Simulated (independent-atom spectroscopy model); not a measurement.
**Ho₅Ir₃: electron backscattering and penetration**

Material: Ho₅Ir₃, density 12.664 g/cm³ (from a DFT-relaxed cell). Monte Carlo simulation with 6000 electron tracks, free-atom Dirac elastic cross sections and the Joy-Luo stopping power; no straggling, secondaries or channelling.

Beam tilt 60° from the normal.

```
beam (keV)  backscatter coefficient  mean exit energy / beam energy  depth holding 99 % of tracks (nm)  median deposition depth (nm)  radius holding 90 % of exits (nm)
         2                     0.58                            0.75                                 27                           5.6                                 15
         3                     0.58                            0.77                                 45                            10                                 25
        15                     0.62                            0.83                                470                           120                                250
```

Run: 0.52 s of CPU time on 1 thread of Intel(R) Xeon(R) Processor @ 2.60GHz (shared host), peak memory 0.87 GiB.
